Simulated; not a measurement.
**Relaxing BP**

Theory: DFT PBE+D3(BJ), scalar-relativistic, plane waves, PAW. (420 eV cutoff, 16×16×16 k-mesh, Gaussian smearing of 0.10 eV, no spin polarisation)

What was changed in TlSb: Sb → P, Tl → B on all its sites, cell and atoms relaxed.

Command:

```bash
dft run input.yaml --threads 1 --pin off --max-ram 1331MiB --backend cpu --events-out ev --progress --plain --runs-dir out
```

Input:

```yaml
crystal:
  lattice:
    - [2.6949867161, 0.0, 0.0]
    - [0.0, 2.6949867161, 0.0]
    - [0.0, 0.0, 2.6949867161]
  atoms:
    - { symbol: B, position: [0.0, 0.0, 0.0] }
    - { symbol: P, position: [0.5, 0.5, 0.5] }
basis:
  ecutwfc: 420
kpoints:
  mp_grid: { grid: [16, 16, 16] }
hamiltonian:
  xc: pbe
  dispersion: d3bj
scf:
  occupations: { method: gaussian, width: 0.1 }
output:
  forces: true
  stress: true
  eigenvalues: true
relax:
  adjacent_minimum: "off"
  f_tol: 0.01
  max_steps: 60
  cell: { stress_tol: 0.1 }
```

F is the free energy. Steps run on the plane waves of an earlier cell, but the last one, and at times one on the way, on a freshly chosen basis, so a repeated geometry can differ a little in energy.

Steps:

| step | F − F(1) (eV) | largest force component (eV/Å) | V (Å³/atom) | P (GPa) |
| --- | --- | --- | --- | --- |
| 1 | 0.0000 | 0.000 | 9.787 | -3.28 |
| 2 | -0.0039 | 0.000 | 9.664 | -1.57 |
| 3 | -0.0051 | 0.000 | 9.554 | 0.06 |
| 4 | -0.0048 | 0.000 | 9.554 | 0.03 |

Relaxed structure:

```cif
data_structure
_symmetry_space_group_name_H-M 'P 1'
_symmetry_Int_Tables_number 1
_cell_length_a 2.6735
_cell_length_b 2.6735
_cell_length_c 2.6735
_cell_angle_alpha 90.000
_cell_angle_beta 90.000
_cell_angle_gamma 90.000
_cell_volume 19.11
loop_
_atom_site_label
_atom_site_type_symbol
_atom_site_fract_x
_atom_site_fract_y
_atom_site_fract_z
_atom_site_occupancy
B1 B 0.00000 0.00000 0.00000 1
P1 P 0.50000 0.50000 0.50000 1
```

Symmetry: Pm-3m, No. 221, cubic system. The conventional cell has a = 2.673 Å, b = 2.673 Å, c = 2.673 Å, α = 90.00°, β = 90.00°, γ = 90.00°. B (site symmetry m-3m) has 8 P at 2.32 Å as nearest neighbours. P (site symmetry m-3m) is surrounded by 8 B at 2.32 Å.

The run converged. The run took roughly 8 core-seconds.